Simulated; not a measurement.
YbS (rock salt, Fm-3m) under volume change, plane-wave PAW r²SCAN, scaled uniformly.

```csv
V (Å³/atom),E − E(relaxed) (meV/atom),P (GPa)
19.532,[?],[?]
20.176,18.1,4.75
20.820,4.3,2.19
21.464,0.0,0.00
22.107,3.8,-1.86
22.751,14.6,-3.45
23.395,[?],[?]
```

Problem. Some entries are withheld; supply them.

Solution. 
- 19.532, E − E(relaxed) (meV/atom): 43.1
- 19.532, P (GPa): 7.76
- 23.395, E − E(relaxed) (meV/atom): 31.3
- 23.395, P (GPa): -4.80

Problem. What does a third-order Birch–Murnaghan fit give for V₀, B₀ and B′?

Solution. V₀ = 21.46 Å³/atom, B₀ = 67.1 GPa, B′ = 4.3.

The workflow started from an entry of the Crystallography Open Database (COD). Whether it is the stable phase at ambient conditions was not checked. Symmetry was held in the r²SCAN relaxation; whether a distortion lowers the energy is not shown. The workflow began spin-polarised and lost its moments. The 4f shell is in the valence. No Hubbard U is applied, and r²SCAN makes YbS a metal with 4f states at the Fermi level at every volume here, whereas real YbS is a semiconductor at ambient pressure. The relaxed volume is also below the measured 22.87 Å³/atom. Spin–orbit coupling is left out wherever it is not named.

Potentials: the later of the program's two PAW sets.
